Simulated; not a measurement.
Space group P6/mmm (No. 191); a = b = 5.8996 Å, c = 1.5056 Å, α = β = 90.00°, γ = 120.00°

| atom | site | symmetry | x | y | z |
|---|---|---|---|---|---|
| O | 1a | 6/mmm | 0.0000 | 0.0000 | 0.0000 |
| O | 2d | -6m2 | 0.3333 | 0.6667 | 0.5000 |

Decompose the zone-centre vibrations into irreducible representations and say which are IR or Raman active.

Point group 6/mmm, 3 atoms in the primitive cell, 9 modes. Γ = B1g + E2g + 2A2u + 2E1u. Acoustic: A2u + E1u. IR active: A2u + E1u. Raman active: E2g. Silent: B1g. (Labels as in phonopy's character tables, standard setting.)

Relaxed structure: PBE+D3(BJ), spin-polarised, without moments. These elements were put into this structure type; it need not be a real phase. (spglib and pymatgen; tolerance 0.01 Å.)
